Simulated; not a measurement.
AlN (zinc blende, F-43m) at seven volumes, HSE06 (plane waves, PAW), scaled uniformly. One row is withheld.

| V (Å³/atom) | P (GPa) | gap on the k-mesh (eV) |
|---|---|---|
| 9.461 | ? | ? |
| 9.772 | 14.77 | 4.61 |
| 10.084 | 6.84 | 4.59 |
| 10.396 | -0.02 | 4.56 |
| 10.708 | -5.95 | 4.53 |
| 11.020 | -11.08 | 4.49 |
| 11.332 | -15.53 | 4.46 |

Question: Fit the shown pressures and predict the withheld one.

Answer: P = (3/2)B₀(x^(7/2) − x^(5/2))[1 + (3/4)(B′ − 4)(x − 1)] with x = (V₀/V)^(2/3). Least squares on the six rows gives V₀ = 10.395 Å³/atom, B₀ = 212 GPa, B′ = 3.83. At V = 9.461, x = 1.0648 and P = 23.90 GPa. The run itself gave 23.95 GPa.

Question: Do the same for the gap.

Answer: A parabola in y = ln(V/V₀) gives E_g = 4.56 + (-1.0)y + (-2)y² eV; at y = -0.0941 that is 4.63 eV. The run gave 4.64 eV. Gaps rounded to 0.01 eV fix the slope well but the y² term only poorly.

The HSE06 relaxation kept the symmetry of its start.

Potentials: the earlier of the program's two PAW sets. The files were generated under PBE; for other functionals the program regenerates the frozen cores, and for LDA and PBEsol the local potential too.
